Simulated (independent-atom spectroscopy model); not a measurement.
**Angle-resolved photoemission from 8.7 nm Co on GaN**

Simulated: angle-resolved photoelectron peak ratio of a uniform film on a substrate, with effective attenuation lengths from TPP-2M inelastic mean free paths (nominal band gaps) corrected for elastic scattering by the single-scattering albedo, Dirac-Hartree-Slater cross sections, magic-angle geometry in the dipole approximation. Angles are from the surface normal. Film Co (8.53 g/cm³) on GaN (6.15 g/cm³), photon energy 9251.7 eV, peaks Co 1s (film) and Ga 2s (substrate).

Attenuation lengths: 1.80 nm for the film peak in the film, 7.73 nm for the substrate peak in the film and 9.61 nm in the substrate.

The ratio is R = R∞·[1 − exp(−d/(L_f cos θ))]/exp(−d/(L_s cos θ)), with L_f and L_s the first two lengths and R∞ = 3.293 the ratio of the bulk signals, which holds the third.

```
emission angle (°)  film/substrate ratio
                 0                  10.1
                10                  10.2
                20                  10.8
                30                  12.0
                40                  14.3
                45                  16.1
                50                  18.9
                55                  23.4
```
